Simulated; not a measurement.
In the unnamed program at the HSE06 level (PAW), AgI in the rock salt structure (Fm-3m) relaxes to a = 6.154 Å. Ag has 6 nearest neighbours from 3.08 Å (octahedral); I has 6 nearest neighbours from 3.08 Å (octahedral).

It is gapped at this level: 1.86 eV (indirect). The valence maximum lies at L and the conduction minimum at X (3 equivalent valleys). Gap from HSE06 with spin–orbit coupling: 1.57 eV (at the special points and the edges found without it).

An equation-of-state fit gives a bulk modulus of 34.3 GPa. Bader charges are Ag +0.42, I -0.42 e.

This is a known high-pressure phase of the composition, computed here at zero pressure and temperature. Symmetry was held in the HSE06 relaxation; its stability against distortions is not shown here. The run is not spin-polarised. The hybrid was solved on a coarse mesh, the path and, where they were found, the r²SCAN edge points; its band edges are the extreme levels among these. Spin–orbit coupling is left out wherever it is not named.

Potentials: the later of the program's two PAW sets.
